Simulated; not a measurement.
GaN (rock salt), relaxed and computed with several functionals (plane waves, PAW). Much of their spread follows the volume that each gives.

```
functional  V (Å³/atom)  B₀ by P(V) fit (GPa)
----------  -----------  --------------------
PBEsol             9.39                   232
PBE                9.72                   209
HSE06              9.32                     ?
r²SCAN             9.37                   243
```

Fit a straight line to ln B₀ against ln V and predict the withheld value.

Least squares on the 3 shown rows: ln B₀ = -3.63 × ln V + (13.597), with a scatter of 2 %. For HSE06 this gives 243. The run itself gave 250, slightly above the line. With only three points behind a two-parameter fit, a miss this close to the scatter doesn't show that HSE06 departs from the trend.

Not the usual ambient phase: GaN, rock salt. All cells were relaxed under the symmetry of their starts (and spin orders); stability against distortions was not tested throughout. Scalar-relativistic: spin–orbit coupling is off unless named, which matters more the heavier the elements.

Potentials: the later of the program's two PAW sets.

The program is a plane-wave DFT code.
